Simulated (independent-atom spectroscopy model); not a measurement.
## Electron backscattering and penetration of HoCoGe

Material: HoCoGe, density 9.648 g/cm³ (from a DFT-relaxed cell). Monte Carlo simulation with 6000 electron tracks, free-atom Dirac elastic cross sections and the Joy-Luo stopping power; no straggling, secondaries or channelling.

Input settings:

```yaml
task: "sem"
elements: ["Ho", "Co", "Ge"]
counts: [1, 1, 1]
density: 9.648   # g/cm^3
beam_energy: [2, 25, 30]   # keV
tilt: 45   # deg
```

Beam tilt 45° from the normal.

| beam (keV) | backscatter coefficient | mean exit energy / beam energy | depth holding 99 % of tracks (nm) | median deposition depth (nm) | radius holding 90 % of exits (nm) |
| --- | --- | --- | --- | --- | --- |
| 2 | 0.46 | 0.73 | 30 | 7.5 | 16 |
| 25 | 0.50 | 0.78 | 1300 | 370 | 750 |
| 30 | 0.49 | 0.78 | 1800 | 500 | 1000 |

Run: 1.8 s of CPU time on 1 thread of Intel(R) Xeon(R) Processor @ 2.60GHz (shared host), peak memory 0.87 GiB.
